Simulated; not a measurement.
VO$_{2}$ (rutile, space group No. 136) under volume change, PBEsol (plane waves, PAW), shape and atoms relaxed at each volume.

```tsv
V (Å³/atom)	E − E(relaxed) (meV/atom)	P (GPa)
8.752	71.6	28.89
9.041	30.1	17.61
9.329	7.1	8.14
9.618	0.0	0.00
9.906	6.3	-6.84
10.195	23.9	-12.47
10.483	50.5	-16.89
```

Problem. What does a third-order Birch–Murnaghan fit give for V₀, B₀ and B′?

Solution. V₀ = 9.62 Å³/atom, B₀ = 244 GPa, B′ = 4.9.

Space group P4_2/mnm (rutile). This is a known high-temperature phase of the composition, computed here at zero pressure and temperature. The cell was relaxed with PBEsol under the symmetry of its start; whether a distortion lowers the energy is not shown. The final state is ferromagnetic, chosen from 5 collinear starts compared on coarse meshes (ties went to the first, and starts can fall back to one state), not a proven ground state. No Hubbard U is applied.

Potentials: the earlier of the program's two PAW sets. The files were generated under PBE; for other functionals the program regenerates the frozen cores, and for LDA and PBEsol the local potential too.
